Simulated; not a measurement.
**CdPt: what symmetry allows forces and stress to be**

```yaml
crystal:
  lattice:
    - [3.05451, 0.00000, 0.00000]
    - [0.00000, 3.05451, 0.00000]
    - [0.00000, 0.00000, 3.70425]
  atoms:
    - { symbol: Cd, position: [0.00000, 0.00000, 0.97400] }
    - { symbol: Pt, position: [0.50000, 0.50000, 0.52600] }
```

These are results of DFT PBE, scalar-relativistic, plane waves, PAW, not measurements.

Settings: cutoff 420 eV, Γ-centred mesh 12×12×10 on the computed 2-atom cell, Gaussian smearing of 0.10 eV; no spin polarisation.

This distorted cell has space group P4mm, with 8 operations.

Problem. Without a calculation: in which directions can each atom feel a force?

Solution. A force must be left unchanged by every operation that keeps its atom in place, so it lies in the space that those operations leave fixed. Atoms that the group maps onto each other feel forces of one size.
```csv
atom,site symmetry,operations at the site,equivalent to atom,allowed force (Cartesian)
Cd1,4mm,8,1,"along (0.00, 0.00, 1.00)"
Pt2,4mm,8,2,"along (0.00, 0.00, 1.00)"
```

That leaves 2 independent force components of 6, tied by 1 condition that the forces sum to zero, so 1 remains. A relaxation in this cell that keeps the symmetry moves the atoms in these directions alone.

Problem. And the stress tensor?

Solution. It must be invariant under the point group, which leaves 2 independent components: yz, xz, xy vanish; xx = yy.

Problem. Do the computed values obey this?

Solution. Yes. Forces (eV/Å):
```
Cd1  0.000  0.000  1.450
Pt2  0.000  0.000 -1.450
```

Stress (GPa, compression positive, xx yy zz yz xz xy): 4.19 4.19 6.52 0.00 0.00 0.00. The program imposes the same operations on density, forces and stress, so this confirms the analysis and is no independent test of the calculation.

Spin–orbit coupling is left out, which can shift energies with elements as heavy as these.

Time and hardware: the PBE single point behind this (2 atoms in its input) took 25 s of wall time on one thread (processor not recorded). Launch command: `dft run input.yaml --threads 1 --pin off --max-ram 1331MiB --backend cpu --events-out ev --progress --plain --runs-dir out`. The program was a development build.
